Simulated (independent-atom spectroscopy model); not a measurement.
# X-ray reflectivity of Ti / SiO₂

Model calculation of the specular X-ray reflectivity by Parratt recursion with Névot-Croce roughness and Henke factors; no beam divergence or background; θ is the grazing angle of incidence, not 2θ. Photon energy 6930.3 eV; layers from the top.

| layer | density (g/cm³) | thickness (nm) | roughness of its top (nm) |
| --- | --- | --- | --- |
| Ti | 4.42 | 36.2 | 0.55 |
| SiO₂ | 2.2 | substrate | 0.73 |

(θ (°), log₁₀ R): (0.080, -0.02), (0.110, -0.03), (0.140, -0.04), (0.170, -0.06), (0.200, -0.07), (0.230, -0.09), (0.260, -0.11), (0.290, -0.15), (0.320, -0.24), (0.350, -0.53), (0.380, -0.88), (0.410, -1.02), (0.440, -1.52), (0.470, -1.45), (0.500, -1.49), (0.530, -1.94), (0.560, -2.08), (0.590, -1.88), (0.620, -2.02), (0.650, -2.48), (0.680, -2.50), (0.710, -2.28), (0.740, -2.38), (0.770, -2.80), (0.800, -2.94), (0.830, -2.66), (0.860, -2.66), (0.890, -2.99), (0.920, -3.33), (0.950, -3.06), (0.980, -2.94), (1.010, -3.13), (1.040, -3.56), (1.070, -3.50), (1.100, -3.25), (1.130, -3.29), (1.160, -3.62), (1.190, -3.90), (1.220, -3.62), (1.250, -3.51), (1.280, -3.69), (1.310, -4.08), (1.340, -4.05), (1.370, -3.80), (1.400, -3.82), (1.430, -4.10), (1.460, -4.39), (1.490, -4.17), (1.520, -4.03), (1.550, -4.15), (1.580, -4.49), (1.610, -4.57), (1.640, -4.34), (1.670, -4.30), (1.700, -4.51), (1.730, -4.82), (1.760, -4.71), (1.790, -4.54), (1.820, -4.60), (1.850, -4.87)

The reflectivity stays below one half from 0.35° on. Away from its ends the grid shows 11 minima deeper than 0.02 in log₁₀ R, and log₁₀ R is -4.9 at 1.85°.
